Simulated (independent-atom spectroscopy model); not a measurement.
## Y₂GeRh₃: microprobe k-ratios

Material: Y₂GeRh₃, density 8.749 g/cm³ (from a DFT-relaxed cell). Simulated microprobe data: single-scattering Monte Carlo (8000 tracks, Dirac elastic cross sections, Joy-Luo stopping), k-ratios against notional pure-element standards, absorption on the way out, no fluorescence or Coster-Kronig feeding. H to Be give no line.

Beam 15 keV at normal incidence, take-off angle 40°.

```
 line  mass share (%)  k-ratio  k / mass fraction  escaping fraction  mean depth (nm)
 Y Lα            31.8    0.281               0.88               0.71              200
Ge Lα            13.0   0.0874               0.67               0.47              210
Rh Lα            55.2    0.479               0.87               0.76              190
```

Run: 0.77 s of CPU time on 1 thread of Intel(R) Xeon(R) Processor @ 2.60GHz (shared host), peak memory 0.87 GiB. The time includes the standards where they had not yet been cached.
